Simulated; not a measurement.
NbO2:
```
NbO2
1.0
    1.48852     0.85940     5.80865
   -1.48852     0.85940     5.80865
    0.00000    -1.71880     5.80865
Nb O
1 2
Cartesian
  0.00000   0.00000   0.00022
  0.00000   0.00000   4.63297
  0.00000   0.00000   6.98468
```

Relaxed with PBE. Special points in fractions of this cell's reciprocal vectors: Γ (0.000, 0.000, 0.000); T (0.500, 0.500, 0.500); H2 (0.819, 0.181, 0.500); H0 (0.500, -0.181, 0.181); L (0.500, 0.000, 0.000); S0 (0.341, -0.341, 0.000); S2 (0.659, 0.000, 0.341); F (0.500, 0.000, 0.500).

### Question
List the band energies nearest the Fermi level at these points for DFT-PBE with PAW potentials.

### Answer
In eV from the Fermi level; about four levels below and three above (degenerate sets whole), none deeper than 8.9 eV; points with the same levels are listed once.

```
k                           below           above
--  -----------------------------  --------------
Γ   -4.77 -4.77 -3.47 -3.47 -1.73  1.65 3.49 3.49
T   -4.78 -4.78 -3.46 -3.46 -2.25  1.87 3.49 3.49
H2        -4.00 -2.99 -2.20 -0.17  2.18 4.79 5.51
L   -4.73 -4.73 -4.52 -2.99 -1.89  0.30 3.63 4.27
S0        -4.05 -2.97 -2.21 -0.16  2.15 4.81 5.52
F         -4.72 -4.46 -3.01 -1.99  0.32 3.64 4.27
```

Space group R3m. The cell is a constructed one: a structure type filled with these elements; neither database checked (COD, Materials Project) lists it. COD files the formula under space group No. 88, so this cell is another polymorph or a model. Whether it is the stable phase at ambient conditions was not checked. The cell was relaxed with PBE under the symmetry of its start; its stability against distortions is not shown here. No spin polarisation was allowed. A crystal of weakly bound layers computed without a dispersion correction: the cell and the soft elastic constants depend strongly on that. With an odd number of electrons in the cell and no spin polarisation, the count alone makes it a metal. Spin–orbit coupling is left out wherever it is not named.

Potentials: the later of the program's two PAW sets.
